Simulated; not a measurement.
# MoSi2-type ThRe2

The computed numbers are results of PBEsol, scalar-relativistic (no spin polarisation) in a plane-wave PAW code at 420 eV, Γ-centred 12×12×12 mesh, 0.05 eV Gaussian smearing; PAW files: the program's generated set soft_2.

```
Th Re
1.0
    -1.73958    1.73958    5.30955
     1.73958   -1.73958    5.30955
     1.73958    1.73958   -5.30955
Th Re
1 2
Cartesian
  0.0000 0.0000 0.0000
  0.0000 0.0000 2.9193
  0.0000 0.0000 7.6998
```

The cell came from substitution into a structure type; no database entry of this phase was matched, which doesn't show that none exists.

The cell has space group I4/mmm (read at 0.01 Å). In it the stress is 0.00, 0.00, 0.00, 0.00, 0.00, 0.00 GPa and the largest force component 0.000 eV/Å. Each change below starts from this cell, without further relaxation. Stress is in GPa, positive in compression, in the order xx, yy, zz, yz, xz, xy; energies are counted from the cell above and are free energies with the smearing's entropy, which match forces and stress in a metal.

Task: What happens when atom 3 (Re) is moved by 0.02 Å along z?

Result: The energy changes by 1.7 meV per cell, and the force on it along the shift is -0.173 eV/Å (−F/u = 8.66 eV/Å²). Stress: 0.42, 0.42, 0.51, 0.00, 0.00, 0.00.
```
atom  Fx (eV/Å)     Fy      Fz
 Th1      0.000  0.000   0.072
 Re2      0.000  0.000   0.102
 Re3      0.000  0.000  -0.173
```
In a harmonic crystal the energy would rise by −½F·u = ½ × 8.66 × 0.02² eV = 1.7 meV, which matches.

Task: What stress follows from an engineering strain of 2 % in xy, atoms carried along?

Result: 0.04, 0.04, 0.22, 0.00, 0.00, -1.70 GPa; the energy changes by 7.0 meV per cell.
```tsv
atom	Fx (eV/Å)	Fy	Fz
Th1	0.000	0.000	0.000
Re2	0.000	0.000	0.036
Re3	0.000	0.000	-0.036
```
The change of the stress over the strain gives a clamped-atom stiffness of about 85 GPa for this component.
In a harmonic crystal the energy would rise by V(½Cε² − σ₀ε), with σ₀ the stress of the unstrained cell, = 6.8 meV, close to the run's value; the rest is anharmonic or numerical.

Spin–orbit coupling, which matters for such heavy elements, is left out.

Run times: 3 timed runs behind this (PBEsol single point; inputs of 3 atoms) took 9.7 to 30 s of wall time each, on 4 threads (processor not recorded). The program was a development build.
